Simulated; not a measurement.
Consider the following.

SiO2:
```
SiO2
1.0
    5.08364     0.00000     0.00000
    0.00000     5.08364     0.00000
    0.00000     0.00000     7.09998
Si O
4 8
Direct
  0.29387   0.29387   0.00000
  0.79387   0.20613   0.75000
  0.20613   0.79387   0.25000
  0.70613   0.70613   0.50000
  0.24118   0.09348   0.17423
  0.74118   0.40652   0.57577
  0.25882   0.59348   0.07577
  0.75882   0.90652   0.67423
  0.90652   0.75882   0.32577
  0.40652   0.74118   0.42423
  0.59348   0.25882   0.92423
  0.09348   0.24118   0.82577
```

This is the PBE-relaxed structure.

Question: All from PBE (plane waves, PAW), unless another level is named. Give the band gap.

Answer: 5.51 eV (direct).

Question: Predict the formation energy from the elements (no fitted shifts).

Answer: -267 kJ/mol of atoms.

Question: What about the hole effective mass?

Answer: 1.6, 1.9, 1.9 mₑ (principal values).

Question: Next, the weight of the conduction-edge state by species (Voronoi cells)?

Answer: O 79 %, Si 21 %.

Question: What about the weight of the valence-edge state by species (Voronoi cells)?

Answer: O 98 %, Si 2 %.

Space group P4_12_12. The PBE relaxation kept the symmetry of its start. The references are the lowest solids computed at this level, not always the standard phases (solids in place of the gases).

Potentials: the later of the program's two PAW sets.
